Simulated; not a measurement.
Calculated quadrupolar parameters for MgMnRe2H2O10

The cell is a computed structure from the Materials Project (it need not be an observed phase), atoms as given.

```xyz
16
Lattice="7.5710 -2.8773 0.0000 7.5710 2.8773 0.0000 -1.9500 0.0000 5.6674" Properties=species:S:1:pos:R:3 pbc="T T T"
Mg    6.5960    0.0000    2.8337
Mn    7.5710    0.0000    0.0000
Re   12.6293    0.0000    1.0233
Re    0.5626    0.0000    4.6441
H     9.2300    0.0000    2.1399
H     3.9619    0.0000    3.5275
O     6.0792   -1.4255    1.2293
O     6.0792    1.4255    1.2293
O     7.1127    1.4255    4.4381
O     7.1127   -1.4255    4.4381
O    11.3718    0.0000    2.2087
O     1.8202    0.0000    3.4587
O     9.9780    0.0000    5.1071
O     3.2139    0.0000    0.5603
O     8.2998    0.0000    1.8581
O     4.8922    0.0000    3.8093
```

Sites (sets of like atoms) are named by element and the number of their first atom in this list.

Method: Kohn–Sham DFT, r2SCAN, plane waves and PAW, scalar-relativistic, collinear spin, 500 eV cutoff, Γ-centred 4×4×4 k-points, Fermi–Dirac smearing 0.02 eV. Start moments as typed (μB): 5 on each Mn, none on the rest.

V_zz is the principal component of the electric field gradient with the largest magnitude, η = (V_xx − V_yy)/V_zz and C_Q = eQV_zz/h.

²⁵Mg: I = 5/2, Q = 199.4 mb; 55Mn: I = 5/2, Q = 330.0 mb; Re-187: I = 5/2, Q = 2070 mb; ²H: I = 1, Q = 2.858 mb; ¹⁷O: I = 5/2, Q = -25.58 mb. Nuclear quadrupole moments: year-2017 set (Pyykkö).

```tsv
site	atoms (order as listed)	first shell	V_zz (10²¹ V/m²)	η	C_Q (MHz)
Mg	1	6 O at 1.96–2.21 Å	-4.17	0.04	-20.1
Mn	2	6 O at 2.00–2.40 Å	-14.51	0.03	-116
Re	3, 4	4 O at 1.73–1.79 Å	2.65	0.61	132
H	5, 6	1 O at 0.97 Å; also 1 O at 2.14 Å	4.07	0.05	0.281
O7	7, 8, 9, 10	1 Re at 1.79 Å, 1 Mg at 2.21 Å; also 1 Mn at 2.40 Å	4.85	0.08	-3.00
O11	11, 12	1 Re at 1.73 Å; also 1 H at 2.14 Å	-2.43	0.68	1.50
O13	13, 14	1 Re at 1.73 Å	-2.41	0.83	1.49
O15	15, 16	1 H at 0.97 Å, 1 Mg at 1.96 Å, 1 Mn at 2.00 Å	12.38	0.48	-7.66
```

At H V_zz points along its bond to O (within 1°). At O7 V_zz points along the shorter of its two bonds, to Re (within 6°). At O15 V_zz points along its shortest bond, to H (within 5°).

At this cell the r2SCAN pressure is -6 GPa, so with r2SCAN the cell would shrink if it were relaxed. The entry's cell may itself be off. The largest force is 1.6 eV/Å, so the atoms aren't at the calculated equilibrium and relaxing them would move these values. The program didn't check the stability of this electronic state in full, so a lower one may lie near. Spin–orbit coupling is left out, which by the program's warning shifts gradients at and beside heavy atoms such as Re by some per cent, and by up to a factor of two. All moments are parallel here, as the start or the cell imposes; many such compounds order antiparallel, where fields and spin densities carried over to other atoms largely cancel. The magnetic order is the one that the run reached from its start moments, not necessarily the measured one.

Hardware: 1 thread of Arm Neoverse V2 (aarch64; 28 cores open to the job, memory cap 3.0 GiB, no GPU), a shared host with a load of 0.9 a core. Wall time 4.5 min, CPU time 4.5 min, peak memory 1.7 GiB.
